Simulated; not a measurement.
# Sc2Ga5As: a first pass over candidate cells

The calculation used an electronic-structure code, DFT PBE, scalar-relativistic, plane waves, PAW. The screen uses 420 eV, coarse Γ-centred meshes (up to 0.6 Å⁻¹ on the start cell), Gaussian smearing of 0.2 eV, tolerances of 0.08 eV/Å and 0.8 GPa and 16 steps at most, with the symmetry of each start kept. No spin polarisation. Energies are free energies per atom, good to about 0.1 eV/atom between metallic cells, end volumes are rough, and groups of ends are read at 0.1 Å.

The candidates are structure types from databases with the species swapped, cells proposed by chemical analogy and random cells on Wyckoff sites, with guessed sizes.

```
 #                     made from                            sites  V start (Å³/atom)
 1         random sites (P6/mmm)          Sc 2d; Ga 4h, 1b; As 1a               18.6
 2  proposed by analogy (P4/mmm)      Sc 1d, 1a; Ga 4i, 1c; As 1b               18.3
 3  proposed by analogy (I4/mmm)          Sc 4c; Ga 2b, 8f; As 2a               18.3
 4         Cs2MnF5 cell (P4/mmm)          Sc 2e; Ga 4j, 1b; As 1a               18.8
 5         random sites (P4/mmm)      Sc 1d, 1c; Ga 4k, 1a; As 1b               18.3
 6         random sites (P4/mmm)          Sc 2h; Ga 4j, 1d; As 1b               22.0
 7          random sites (F-43m)     Sc 4d, 4b; Ga 4c, 16e; As 4a               20.3
 8  proposed by analogy (P4/nmm)  Sc 2c, 2c; Ga 4f, 2c, 4f; As 2c               18.3
 9  proposed by analogy (P4/mmm)      Sc 1b, 1a; Ga 4i, 1d; As 1c               18.3
10          random sites (F-43m)     Sc 4d, 4b; Ga 16e, 4a; As 4c               18.4
11           random sites (R-3m)          Sc 6c; Ga 9e, 6c; As 3a               22.3
12         random sites (P4/mmm)          Sc 2g; Ga 4i, 1a; As 1c               21.4
13          random sites (F-43m)     Sc 4c, 4d; Ga 16e, 4a; As 4b               20.1
14         random sites (P6/mmm)          Sc 2d; Ga 3g, 2e; As 1a               21.1
15           random sites (R-3m)          Sc 6c; Ga 9d, 6c; As 3b               18.3
16          random sites (F-43m)     Sc 4a, 4c; Ga 16e, 4d; As 4b               20.8
17        Al5CuMo2 cell (P4/mmm)      Sc 1a, 1d; Ga 4i, 1c; As 1b               17.8
18         random sites (P4/mmm)      Sc 2f; Ga 2g, 2e, 1d; As 1a               19.0
19         random sites (P6/mmm)          Sc 2d; Ga 2c, 3f; As 1a               21.4
20          random sites (F-43m)     Sc 4a, 4c; Ga 16e, 4b; As 4d               21.4
21          random sites (F-43m)     Sc 4c, 4d; Ga 16e, 4b; As 4a               22.0
22         random sites (P4/mmm)          Sc 2e; Ga 4l, 1d; As 1c               22.1
23         random sites (P4/mmm)      Sc 2f; Ga 2e, 1d, 2g; As 1b               23.0
```

Problem. Which candidates end lowest after the short relaxation, and how do the others rank?

Solution. The lowest end has space group P4/nmm (No. 129) and 18.4 Å³/atom; only candidate 8 reaches it. The lowest start before relaxing, candidate 8, is that one. 3 other ends lie within 0.1 eV/atom of it, so the top isn't resolved yet.

| # | E start (eV/atom) | E end (eV/atom) | end group | V end (Å³/atom) | finished | same end as |
| --- | --- | --- | --- | --- | --- | --- |
| 8 | 0.02 | 0.00 | P4/nmm | 18.4 | yes | - |
| 9 | 0.03 | 0.02 | P4/mmm | 17.9 | yes | - |
| 3 | 0.03 | 0.02 | I4/mmm | 18.0 | yes | - |
| 2 | 0.10 | 0.05 | P4/mmm | 18.0 | yes | - |
| 17 | 0.11 | 0.05 | P4/mmm | 18.0 | yes | 2 |
| 11 | 2.58 | 0.51 | R-3m | 21.5 | yes | - |
| 4 | 3.56 | 0.52 | P4/mmm | 22.2 | yes | - |
| 1 | 0.96 | 0.62 | P6/mmm | 22.0 | yes | - |
| 18 | 2.29 | 0.62 | P4/mmm | 24.4 | yes | - |
| 12 | 1.73 | 0.67 | P4/mmm | 25.8 | yes | - |
| 22 | 1.65 | 0.70 | P4/mmm | 23.3 | yes | - |
| 23 | 1.14 | 0.76 | P4/mmm | 25.0 | yes | - |
| 5 | 4.52 | 1.06 | P4/mmm | 34.1 | yes | - |
| 6 | 5.23 | 1.13 | P4/mmm | 29.8 | stopped early | - |
| 15 | 2.57 | 1.27 | R-3m | 37.3 | yes | - |
| 19 | 2.58 | 1.33 | P6/mmm | 35.5 | yes | - |
| 21 | 4.45 | 1.52 | F-43m | 45.9 | yes | - |
| 13 | 5.01 | 1.52 | F-43m | 45.3 | yes | 21 |
| 16 | 3.92 | 1.62 | F-43m | 38.2 | yes | - |
| 7 | 3.55 | 1.63 | F-43m | 38.5 | yes | 16 |
| 10 | 5.31 | 1.63 | F-43m | 38.1 | yes | 16 |
| 14 | 7.44 | 1.83 | P6/mmm | 61.4 | stopped early | - |
| 20 | 3.87 | 1.86 | F-43m | 44.7 | yes | - |

Energies count from the lowest end; groups are read at 0.1 Å. Cells stopped early, at the step cap or the time limit, are upper bounds. Ends are matched loosely, so a merged end can be a slightly distorted copy, and ends listed apart can be strained forms of one structure.

The runs shown took about 52 CPU minutes on Intel(R) Xeon(R) Processor @ 2.70GHz, a shared host. Some candidate types were left out of the draw beforehand, so a known form may be missing.
